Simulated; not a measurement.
Input:

PbS:
```cif
data_Pb4S4
_chemical_formula_sum 'Pb4 S4'
_space_group_name_H-M_alt 'P 1'
_space_group_IT_number 1
_cell_length_a 12.04169
_cell_length_b 4.20915
_cell_length_c 4.34471
_cell_angle_alpha 90.000
_cell_angle_beta 90.000
_cell_angle_gamma 90.000
loop_
_space_group_symop_operation_xyz
  'x, y, z'
loop_
_atom_site_label
_atom_site_type_symbol
_atom_site_fract_x
_atom_site_fract_y
_atom_site_fract_z
_atom_site_occupancy
Pb1 Pb 0.87193 0.25000 0.19031 1
Pb2 Pb 0.12807 0.75000 0.80969 1
Pb3 Pb 0.62807 0.75000 0.69031 1
Pb4 Pb 0.37193 0.25000 0.30969 1
S1 S 0.64358 0.25000 0.11799 1
S2 S 0.35642 0.75000 0.88201 1
S3 S 0.85642 0.75000 0.61799 1
S4 S 0.14358 0.25000 0.38201 1
```

This is the r²SCAN+D4-relaxed structure.

**Question.** All from plane-wave PAW r²SCAN+D4, unless another level is named. Predict the Bader charges.

**Answer.** Pb +1.03, S -1.03 e.

Space group Pnma. The first step of the workflow began from a Materials Project structure, measured or hypothetical; the Crystallography Open Database copy checked does not list it. It is not the phase usual at ambient conditions (space group No. 225). Symmetry was held in the r²SCAN+D4 relaxation; of distortions, only those at the zone centre were tested. Scalar-relativistic: spin–orbit coupling is off unless named, which matters more the heavier the elements.

Potentials: the earlier of the program's two PAW sets. The files were generated under PBE; for other functionals the program regenerates the frozen cores, and for LDA and PBEsol the local potential too.
